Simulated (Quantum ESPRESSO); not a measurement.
```
CELL_PARAMETERS angstrom
      4.02334     0.00000     0.00000
      0.00000     4.02334     0.00000
      0.00000     0.00000     9.34313
ATOMIC_POSITIONS crystal
  Ca 0.00000 0.50000 0.13019
  Ca 0.50000 0.00000 0.86981
  H  0.50000 0.50000 0.00000
  H  0.00000 0.00000 0.00000
  I  0.00000 0.50000 0.69979
  I  0.50000 0.00000 0.30021
```
The geometry is a computed Materials Project entry, not a measured one. It is CaHI in P4/nmm; whether this form has been observed was not checked. Stability against distortions was not tested. The layers lie 3.7 Å apart; this gap hangs on dispersion, and neither it nor the stacking was checked against the measured crystal.

With PBE (a modified build of Quantum ESPRESSO; gradients by PAW reconstruction on its ground state; JTH PAW datasets, 30 Ha):

| quantity | PBE |
|---|---|
| Vzz I (a.u.) | -0.163 |

Cores are frozen. Ca, I had no test against all-electron runs. Spin–orbit coupling is left out, a limit on I.

What does the LDA, on its own JTH datasets and the same geometry, give?


| quantity | LDA | LDA − PBE |
|---|---|---|
| Vzz I (a.u.) | -0.140 | +0.023 |
